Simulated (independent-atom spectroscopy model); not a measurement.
# X-ray reflectivity of ZrO₂ / La / CeO₂ / InP

Model calculation of the specular X-ray reflectivity by Parratt recursion with Névot-Croce roughness and Henke factors; no beam divergence or background; θ is the grazing angle of incidence, not 2θ. Photon energy 10000 eV; layers from the top.

```
layer  density (g/cm³)  thickness (nm)  roughness of its top (nm)
 ZrO₂             5.14            2.68                       0.89
   La             5.53            6.14                       0.82
 CeO₂             6.25            20.6                       0.98
  InP             4.81       substrate                       0.41
```

(θ (°), log₁₀ R): (0.080, -0.02), (0.110, -0.03), (0.140, -0.04), (0.170, -0.05), (0.200, -0.08), (0.230, -0.13), (0.260, -0.32), (0.290, -1.17), (0.320, -1.33), (0.350, -1.78), (0.380, -1.71), (0.410, -1.72), (0.440, -2.08), (0.470, -2.17), (0.500, -2.15), (0.530, -2.46), (0.560, -2.93), (0.590, -2.83), (0.620, -2.92), (0.650, -3.48), (0.680, -3.58), (0.710, -3.28), (0.740, -3.46), (0.770, -4.00), (0.800, -3.75), (0.830, -3.58), (0.860, -3.87), (0.890, -4.60), (0.920, -4.27), (0.950, -4.13), (0.980, -4.56), (1.010, -6.01), (1.040, -4.71), (1.070, -4.61), (1.100, -5.25), (1.130, -5.73), (1.160, -4.87), (1.190, -4.88), (1.220, -5.58), (1.250, -6.08)

The reflectivity stays below one half from 0.26° on. Away from its ends the grid shows 8 minima deeper than 0.02 in log₁₀ R, and log₁₀ R is -6.1 at 1.25°.
